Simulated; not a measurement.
C in space group Ibam (No. 72; C on 8j, C on 4a) under volume change, plane-wave PAW r²SCAN, shape and atoms relaxed at each volume.

| V (Å³/atom) | E − E(relaxed) (meV/atom) | P (GPa) | gap on the k-mesh (eV) |
|---|---|---|---|
| 5.209 | 64.9 | 43.55 | 2.92 |
| 5.380 | 27.4 | 26.88 | 3.01 |
| 5.552 | 6.5 | 12.46 | 3.09 |
| 5.724 | 0.0 | 0.00 | 3.16 |
| 5.896 | 5.9 | -10.76 | 3.22 |
| 6.067 | 22.5 | -20.04 | 3.28 |
| 6.239 | 48.4 | -28.02 | 3.31 |

Task: What does a third-order Birch–Murnaghan fit give for V₀, B₀ and B′?

Result: V₀ = 5.72 Å³/atom, B₀ = 385 GPa, B′ = 3.9.

Task: How does the gap respond to pressure near equilibrium?

Result: dE_g/d ln V ≈ 2.2 eV, so dE_g/dP = −(dE_g/d ln V)/B₀ ≈ -5.7 meV/GPa (for the gap sampled on this mesh).

The start of the workflow was typed in or built on a structure type; neither database checked (COD, Materials Project) lists it. It is not the phase usual at ambient conditions (space group No. 194, 227). Symmetry was held in the r²SCAN relaxation; its stability against distortions is not shown here. The volume moved by 19 % from the start of the relaxation.

Potentials: the later of the program's two PAW sets.
